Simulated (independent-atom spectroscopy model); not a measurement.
# CsAuI₄O₁₂: microprobe k-ratios

Material: CsAuI₄O₁₂, density 5 g/cm³ (from a DFT-relaxed cell). Simulated microprobe data: single-scattering Monte Carlo (8000 tracks, Dirac elastic cross sections, Joy-Luo stopping), k-ratios against notional pure-element standards, absorption on the way out, no fluorescence or Coster-Kronig feeding. H to Be give no line. Absorption of lines under 1 keV comes from tables that are poor there, so their k-ratios are uncertain by tens of per cent; lines near an edge of the matrix are ill-defined too.

Beam 10 keV at normal incidence, take-off angle 40°.

| line | mass share (%) | k-ratio | k / mass fraction | escaping fraction | mean depth (nm) |
| --- | --- | --- | --- | --- | --- |
| Cs Lα | 12.9 | 0.116 | 0.90 | 0.96 | 130 |
| Au Mα | 19.2 | 0.152 | 0.79 | 0.83 | 170 |
| I Lα | 49.3 | 0.445 | 0.90 | 0.95 | 140 |
| O Kα | 18.6 | 0.150 | 0.80 | 0.47 | 200 |

Run: 0.45 s of CPU time on 1 thread of Intel(R) Xeon(R) Processor @ 2.60GHz (shared host), peak memory 0.87 GiB. The time includes the standards where they had not yet been cached.
